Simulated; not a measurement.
Input file for the program:

Input:
```yaml
crystal:
  lattice:
    - [3.140295847, 0.0, 0.0]
    - [-1.5701479235, 2.7195759789, 0.0]
    - [0.0, 0.0, 13.6183628351]
  atoms:
    - { symbol: Ti, position: [0.3333333333, 0.6666666667, 0.0811553778] }
    - { symbol: Ti, position: [0.6666666667, 0.3333333333, 0.9188446222] }
    - { symbol: Ti, position: [0.6666666667, 0.3333333333, 0.5811553778] }
    - { symbol: Ti, position: [0.3333333333, 0.6666666667, 0.4188446222] }
    - { symbol: Sn, position: [0.3333333333, 0.6666666667, 0.75] }
    - { symbol: Sn, position: [0.6666666667, 0.3333333333, 0.25] }
    - { symbol: C, position: [0.0, 0.0, 0.0] }
    - { symbol: C, position: [0.0, 0.0, 0.5] }
kpoints:
  mp_grid: { grid: [15, 15, 3] }
basis: { xc_grid: 2 }
hamiltonian:
  xc: pbesol
  pseudopotentials: { paw: { folder: ./paw }, kind: paw }
scf:
  occupations: { method: gaussian, width: 0.05 }
relax:
  f_tol: 0.002
  max_steps: 60
  cell: { stress_tol: 0.015 }
output: { eigenvalues: true }
```

Output (shortened):

```
Pseudopotential: Ti, paw, valence charge 12
Pseudopotential: Sn, paw, valence charge 14
Pseudopotential: C, paw, valence charge 4
Functional definition: PBEsol
Crystal: 8 atoms, lattice volume = 116.305 Å³
Basis set: ecut = 420 eV, 2253 PW (Γ), exchange–correlation on 48×48×192 points (8 copies of the dense FFT grid, shifted against one another)
Bands: 51, of which v1, the nominal top of the filled ones, is band 42 counted from 1 (41 counted from 0)
Symmetry: 24 space group operations
Space group: P63/mmc (ITA 194), of the structure as read, at distance tolerance 4.9e-5 Å
k-points: 54 of 675
SCF iter   1: F=—  HF=-22301.453783 eV  |F-HF|=—  |Δ(HF+E_count)|=         —  Δρ=8.02e-2  dr2=3.40e1  ethr=3.10e-3  ⟨swp⟩=6.3  Hψ=9157  notcnv=0  defer=1
preconditioner: auto → Kerker (q_TF=auto, 2.584 Å⁻¹)
SCF iter   2: F=—  HF=-22297.520698 eV  |F-HF|=—  |Δ(HF+E_count)|=    3.93e0  Δρ=3.98e-2  dr2=1.34e1  ethr=3.10e-3  ⟨swp⟩=2.9  Hψ=4554  notcnv=0  defer=162
SCF iter   3: F=—  HF=-22295.439107 eV  |F-HF|=—  |Δ(HF+E_count)|=    2.08e0  Δρ=1.17e-2  dr2=1.12e0  ethr=3.10e-3  ⟨swp⟩=3.4  Hψ=4622  notcnv=0  defer=176
SCF iter   4: F=—  HF=-22295.227242 eV  |F-HF|=—  |Δ(HF+E_count)|=   2.12e-1  Δρ=3.08e-3  dr2=3.11e-2  ethr=1.33e-3  ⟨swp⟩=3.0  Hψ=4086  notcnv=0  defer=179
SCF iter   5: F=—  HF=-22295.223713 eV  |F-HF|=—  |Δ(HF+E_count)|=   3.53e-3  Δρ=1.30e-3  dr2=1.91e-3  ethr=3.70e-5  ⟨swp⟩=2.6  Hψ=3741  notcnv=0  defer=179
SCF iter   6: F=—  HF=-22295.223369 eV  |F-HF|=—  |Δ(HF+E_count)|=   3.44e-4  Δρ=3.54e-4  dr2=1.48e-4  ethr=2.28e-6  ⟨swp⟩=2.1  Hψ=4085  notcnv=0  defer=179
SCF iter   7: F=—  HF=-22295.223322 eV  |F-HF|=—  |Δ(HF+E_count)|=   4.71e-5  Δρ=8.65e-5  dr2=8.94e-6  ethr=1.77e-7  ⟨swp⟩=2.0  Hψ=3969  notcnv=0  defer=179
SCF iter   8: F=—  HF=-22295.223311 eV  |F-HF|=—  |Δ(HF+E_count)|=   1.13e-5  Δρ=1.80e-5  dr2=7.97e-7  ethr=1.06e-8  ⟨swp⟩=2.0  Hψ=4139  notcnv=0  defer=179
SCF iter   9: F=-22295.223311 eV  HF=-22295.223311 eV  |F-HF|=2.07e-8  |Δ(HF+E_count)|=   1.53e-7  Δρ=3.95e-6  dr2=3.19e-8  ethr=1.19e-10  ⟨swp⟩=14.0  Hψ=14355  notcnv=0
SCF 1 converged in 9 iterations: F = -22295.223311 eV  dr2 = 3.19e-8
relax step   1: F+E_penalty+E_count = -22295.22331085 eV  Δ(F+E_penalty+E_count) = +0.000e0 eV  max|allowed force component| = 6.883e-2 eV/Å  Δτ_max = 0.0000 Å  P = -0.041 GPa  Ω = 116.305 Å³  (9 SCF iters, dr2 threshold 1.00e-7 eV, accepted)
Crystal: 8 atoms, lattice volume = 116.703 Å³
iter 1 solved again at ethr=1.40e-6 eV; its pass at ethr=3.10e-3 eV (dr2=1.18e-3 eV) is discarded
SCF iter   1: F=—  HF=-22295.223391 eV  |F-HF|=—  |Δ(HF+E_count)|=         —  Δρ=8.09e-4  dr2=1.14e-3  ethr=1.40e-6  ⟨swp⟩=2.1  Hψ=12891  notcnv=0
preconditioner: auto → Kerker (q_TF=auto, 2.583 Å⁻¹)
SCF iter   2: F=—  HF=-22295.223202 eV  |F-HF|=—  |Δ(HF+E_count)|=   1.89e-4  Δρ=4.11e-4  dr2=3.87e-4  ethr=1.35e-6  ⟨swp⟩=1.7  Hψ=2900  notcnv=0
SCF iter   3: F=—  HF=-22295.223102 eV  |F-HF|=—  |Δ(HF+E_count)|=   9.94e-5  Δρ=1.03e-4  dr2=4.45e-5  ethr=4.60e-7  ⟨swp⟩=2.0  Hψ=3200  notcnv=0
SCF iter   4: F=—  HF=-22295.223094 eV  |F-HF|=—  |Δ(HF+E_count)|=   8.34e-6  Δρ=3.96e-5  dr2=2.95e-6  ethr=5.30e-8  ⟨swp⟩=2.0  Hψ=3545  notcnv=0
iter 5 did not close the SCF: its close was put off for the readings that it lacked (scf_convergence_deferred on its scf_iter line)
SCF iter   5: F=-22295.223093 eV  HF=-22295.223094 eV  |F-HF|=8.69e-8  |Δ(HF+E_count)|=   5.89e-7  Δρ=1.31e-5  dr2=1.66e-7  ethr=3.51e-9  ⟨swp⟩=2.0  Hψ=3616  notcnv=0
SCF iter   6: F=-22295.223094 eV  HF=-22295.223094 eV  |F-HF|=1.70e-8  |Δ(HF+E_count)|=   2.69e-8  Δρ=2.72e-6  dr2=1.96e-8  ethr=1.97e-10  ⟨swp⟩=2.6  Hψ=10358  notcnv=0
SCF 2 converged in 6 iterations: F = -22295.223094 eV  dr2 = 1.96e-8
relax step   2: F+E_penalty+E_count = -22295.22309352 eV  Δ(F+E_penalty+E_count) = +2.173e-4 eV  max|allowed force component| = 3.173e-2 eV/Å  Δτ_max = 0.0065 Å  P = -0.311 GPa  Ω = 116.703 Å³  energy of the carried Pulay correction = -2.161e-4 eV  (6 SCF …
Crystal: 8 atoms, lattice volume = 116.396 Å³
iter 1 solved again at ethr=9.80e-8 eV; its pass at ethr=3.10e-3 eV (dr2=8.23e-5 eV) is discarded
SCF iter   1: F=—  HF=-22295.223995 eV  |F-HF|=—  |Δ(HF+E_count)|=         —  Δρ=3.13e-4  dr2=1.10e-4  ethr=9.80e-8  ⟨swp⟩=2.8  Hψ=13372  notcnv=0
preconditioner: auto → Kerker (q_TF=auto, 2.584 Å⁻¹)
SCF iter   2: F=—  HF=-22295.223971 eV  |F-HF|=—  |Δ(HF+E_count)|=   2.40e-5  Δρ=1.71e-4  dr2=4.56e-5  ethr=9.80e-8  ⟨swp⟩=2.3  Hψ=4046  notcnv=0
SCF iter   3: F=—  HF=-22295.223955 eV  |F-HF|=—  |Δ(HF+E_count)|=   1.56e-5  Δρ=3.72e-5  dr2=3.39e-6  ethr=5.43e-8  ⟨swp⟩=2.0  Hψ=3471  notcnv=0
SCF iter   4: F=—  HF=-22295.223953 eV  |F-HF|=—  |Δ(HF+E_count)|=   2.16e-6  Δρ=9.91e-6  dr2=1.39e-7  ethr=4.03e-9  ⟨swp⟩=2.0  Hψ=3631  notcnv=0
SCF iter   5: F=—  HF=-22295.223953 eV  |F-HF|=—  |Δ(HF+E_count)|=   1.27e-8  Δρ=3.30e-6  dr2=1.13e-8  ethr=1.66e-10  ⟨swp⟩=2.0  Hψ=3593  notcnv=0
SCF iter   6: F=—  HF=-22295.223953 eV  |F-HF|=—  |Δ(HF+E_count)|=  8.80e-10  Δρ=7.46e-7  dr2=8.89e-10  ethr=1.34e-11  ⟨swp⟩=2.7  Hψ=4756  notcnv=0
SCF iter   7: F=—  HF=-22295.223953 eV  |F-HF|=—  |Δ(HF+E_count)|=  1.46e-10  Δρ=2.10e-7  dr2=7.75e-11  ethr=1.06e-12  ⟨swp⟩=2.0  Hψ=3964  notcnv=0
SCF iter   8: F=—  HF=-22295.223953 eV  |F-HF|=—  |Δ(HF+E_count)|=  7.28e-12  Δρ=6.13e-8  dr2=8.25e-12  ethr=1.00e-12  ⟨swp⟩=1.0  Hψ=2754  notcnv=0
SCF iter   9: F=-22295.223953 eV  HF=-22295.223953 eV  |F-HF|=3.64e-12  |Δ(HF+E_count)|=  3.64e-12  Δρ=1.63e-8  dr2=6.57e-13  ethr=1.00e-12  ⟨swp⟩=5.3  Hψ=10327  notcnv=0
SCF 3 converged in 9 iterations: F = -22295.223953 eV  dr2 = 6.57e-13
relax step   3: F+E_penalty+E_count = -22295.22395294 eV  Δ(F+E_penalty+E_count) = -6.421e-4 eV  max|allowed force component| = 5.955e-4 eV/Å  Δτ_max = 0.0038 Å  P = +0.002 GPa  Ω = 116.396 Å³  energy of the carried Pulay correction = -4.948e-5 eV  (9 SCF iters, accepted)
Crystal: 8 atoms, lattice volume = 116.396 Å³
iter 1 solved again at ethr=1.07e-7 eV; its pass at ethr=3.10e-3 eV (dr2=8.96e-5 eV) is discarded
SCF iter   1: F=—  HF=-22295.223999 eV  |F-HF|=—  |Δ(HF+E_count)|=         —  Δρ=9.87e-6  dr2=3.58e-9  ethr=1.07e-7  ⟨swp⟩=4.0  Hψ=16792  notcnv=0
preconditioner: auto → Kerker (q_TF=auto, 2.584 Å⁻¹)
SCF iter   2: F=—  HF=-22295.224000 eV  |F-HF|=—  |Δ(HF+E_count)|=   9.17e-7  Δρ=5.03e-6  dr2=9.23e-10  ethr=4.27e-12  ⟨swp⟩=3.8  Hψ=7270  notcnv=0
SCF iter   3: F=—  HF=-22295.224000 eV  |F-HF|=—  |Δ(HF+E_count)|=   2.28e-9  Δρ=5.90e-7  dr2=4.27e-11  ethr=1.10e-12  ⟨swp⟩=2.0  Hψ=3360  notcnv=0
iter 4 did not close the SCF: its close was put off for the readings that it lacked (scf_convergence_deferred on its scf_iter line)
SCF iter   4: F=-22295.224000 eV  HF=-22295.224000 eV  |F-HF|=0.00e0  |Δ(HF+E_count)|=  3.64e-11  Δρ=6.81e-8  dr2=1.92e-12  ethr=1.00e-12  ⟨swp⟩=1.0  Hψ=2754  notcnv=0
iter 5 did not close the SCF: its close was put off for the readings that it lacked (scf_convergence_deferred on its scf_iter line)
SCF iter   5: F=-22295.224000 eV  HF=-22295.224000 eV  |F-HF|=3.64e-12  |Δ(HF+E_count)|=  3.64e-12  Δρ=3.76e-8  dr2=8.90e-13  ethr=1.00e-12  ⟨swp⟩=1.0  Hψ=2754  notcnv=0
iter 6 did not close the SCF: its close was put off for the readings that it lacked (scf_convergence_deferred on its scf_iter line)
SCF iter   6: F=-22295.224000 eV  HF=-22295.224000 eV  |F-HF|=0.00e0  |Δ(HF+E_count)|=  3.64e-12  Δρ=1.03e-8  dr2=1.35e-13  ethr=1.00e-12  ⟨swp⟩=1.0  Hψ=2754  notcnv=0
iter 7 did not close the SCF: its close was put off for the readings that it lacked (scf_convergence_deferred on its scf_iter line)
SCF iter   7: F=-22295.224000 eV  HF=-22295.224000 eV  |F-HF|=3.64e-12  |Δ(HF+E_count)|=  7.28e-12  Δρ=2.34e-9  dr2=1.00e-14  ethr=1.00e-12  ⟨swp⟩=1.0  Hψ=2754  notcnv=0
SCF iter   8: F=-22295.224000 eV  HF=-22295.224000 eV  |F-HF|=3.64e-12  |Δ(HF+E_count)|=  7.28e-12  Δρ=7.42e-10  dr2=8.07e-16  ethr=1.00e-12  ⟨swp⟩=3.0  Hψ=7569  notcnv=0
SCF 4 converged in 8 iterations: F = -22295.224000 eV  dr2 = 8.07e-16
relax step   4: F+E_penalty+E_count = -22295.22400035 eV  Δ(F+E_penalty+E_count) = -4.741e-5 eV  max|allowed force component| = 5.985e-4 eV/Å  Δτ_max = 0.0000 Å  P = +0.002 GPa  Ω = 116.396 Å³  stress off target by 2.03e-3 GPa  SCF on the basis re-selected at …
basis re-selected at this cell: Δ(F+E_penalty+E_count) = -4.741e-5 eV, ΔP = +0.000 GPa vs the last step
the relaxation is at rest under the 24 symmetry operations that the run kept from its start: a minimum is not shown …
SCF converged after 8 iterations
Stability not checked: this state was not tested for a lower state beside it, because too few of the mixer's solves of this state at the end of the SCF gave a …
Free energy (F): -22295.224000 eV
Harris-Foulkes:  -22295.224000 eV  (|F-HF|=3.64e-12)
Internal energy: -22295.219372 eV  (E = F + TS)
E sigma→0 (E₀):  -22295.221686 eV
Entropy (-TS):   -0.004629 eV (-0.579 meV/atom)
Fermi energy:    14.711718 eV
--- Per-component energies (eV) ---
  E_band       = -585.334323
  E_kinetic    = 1638.474169
  E_local      = -5142.724157  (includes V_loc(G=0)·N_el)
  E_nonlocal   = 588.427880
  E_hartree    = 2275.489934
  E_xc         = -810.877103
  E_vxc        = -865.898395  (∫ρ·V_xc dr)
  E_paw        = -12851.878748  (= ΣΔE_a)
  E_vpaw       = -1354.593991  (= ΣTr[D̂ρ^β])
  E_aug_tail   = 0.000303  (compensation charges beyond the density's cutoff)
  E_ewald      = -7993.301067
  E_core_change = 1.169418  (= ΣΔE_core)
  E_smearing   = -0.004629  (= −TS)
  E_closure    = 0.000000  (closes the sum)
  Σ components = -22295.224000   (vs F -22295.224000, Δ=0.00e0)
  [band-id]    e_kinetic+e_local+e_nonlocal+2·e_hartree+e_vxc+e_vpaw+e_augmentation_tail = -585.334324   (vs E_band -585.334323, Δ=-7.71e-8)
--- Forces (eV/Å), atoms counted from 1 ---
  atom   1  Ti     0.00000000     0.00000000     0.00059849
  atom   2  Ti     0.00000000     0.00000000    -0.00059849
  atom   3  Ti     0.00000000     0.00000000     0.00059849
  atom   4  Ti     0.00000000     0.00000000    -0.00059849
  atom   5  Sn     0.00000000     0.00000000     0.00000000
  atom   6  Sn     0.00000000     0.00000000     0.00000000
  atom   7  C      0.00000000     0.00000000     0.00000000
  atom   8  C      0.00000000     0.00000000     0.00000000
  max |Σ_I F_I| component: 7.40e-17 eV/Å
--- Stress (GPa, compression-positive) ---
        0.002027       0.000000       0.000000
        0.000000       0.002027       0.000000
        0.000000       0.000000       0.001464
  P = ⅓ Tr σ = 0.0018 GPa (0.018 kbar)
--- Band table (eV; the first three rows and the last of 54) ---
  k-point 0: bands = ["-42.0285", "-42.0284", "-41.9449", "-41.9448", "-18.6964", "-18.6927", "-18.2931", "-18.2891", "-18.2380", "-18.2380", "-18.2380", "-18.2380", "-18.1719", "-18.1719", "-18.1718", "-18.1718", "-6.9336", "-6.9336", "-6.9335", "-6.9335", …
  k-point 1: bands = ["-42.0284", "-42.0284", "-41.9448", "-41.9448", "-18.6955", "-18.6937", "-18.2921", "-18.2901", "-18.2380", "-18.2380", "-18.2380", "-18.2380", "-18.1719", "-18.1719", "-18.1718", "-18.1718", "-6.9336", "-6.9336", "-6.9336", "-6.9336", …
  k-point 2: bands = ["-42.0261", "-42.0260", "-41.9441", "-41.9440", "-18.6923", "-18.6889", "-18.3057", "-18.3023", "-18.2434", "-18.2434", "-18.2407", "-18.2403", "-18.1823", "-18.1823", "-18.1724", "-18.1724", "-6.9361", "-6.9361", "-6.9220", "-6.9219", …
  k-point 53: bands = ["-41.9456", "-41.9456", "-41.9456", "-41.9456", "-18.5562", "-18.5562", "-18.5558", "-18.5558", "-18.5178", "-18.5175", "-18.3292", "-18.3289", "-18.2792", "-18.2792", "-18.2787", "-18.2787", "-6.8191", "-6.8191", "-6.8114", "-6.8114", …
--- Relaxed structure (3 steps of the walk, 2 accepted, 1 SCFs on fresh bases) ---
  F+E_penalty+E_count = -22295.22400035 eV   max|allowed force component| = 5.985e-4 eV/Å   (the final SCF, on the basis selected at the relaxed cell)
  cell:  # Å, volume = 116.3955 Å³
    - [3.138971558813256, 0.0, 0.0]
    - [-1.569485779406628, 2.718429111689119, 0.0]
    - [0.0, 0.0, 13.640521473805228]
  atoms:
    - { symbol: Ti, position: [0.3333333333333333, 0.6666666666666666, 0.0808789288363328] }
    - { symbol: Ti, position: [0.6666666666666666, 0.3333333333333333, 0.9191210711636671] }
    - { symbol: Ti, position: [0.6666666666666666, 0.3333333333333333, 0.5808789288363329] }
    - { symbol: Ti, position: [0.3333333333333333, 0.6666666666666666, 0.4191210711636672] }
    - { symbol: Sn, position: [0.3333333333333333, 0.6666666666666666, 0.75] }
    - { symbol: Sn, position: [0.6666666666666666, 0.3333333333333333, 0.25] }
    - { symbol: C, position: [0.0, 0.0, 0.0] }
    - { symbol: C, position: [0.0, 0.0, 0.5] }
```

Cost: around 60 core-seconds (rough) on shared cores.

Space group P6_3/mmc. The workflow started from a Materials Project entry (that database holds measured and hypothetical structures alike); the Crystallography Open Database copy checked does not list it. Whether it is the stable phase at ambient conditions was not checked. Symmetry was held in the PBEsol relaxation; whether a distortion lowers the energy is not shown. No spin polarisation was allowed. Scalar-relativistic: spin–orbit coupling is off unless named, which matters more the heavier the elements.

Potentials: the earlier of the program's two PAW sets. The files were generated under PBE; for other functionals the program regenerates the frozen cores, and for LDA and PBEsol the local potential too.

The program is a plane-wave DFT code.
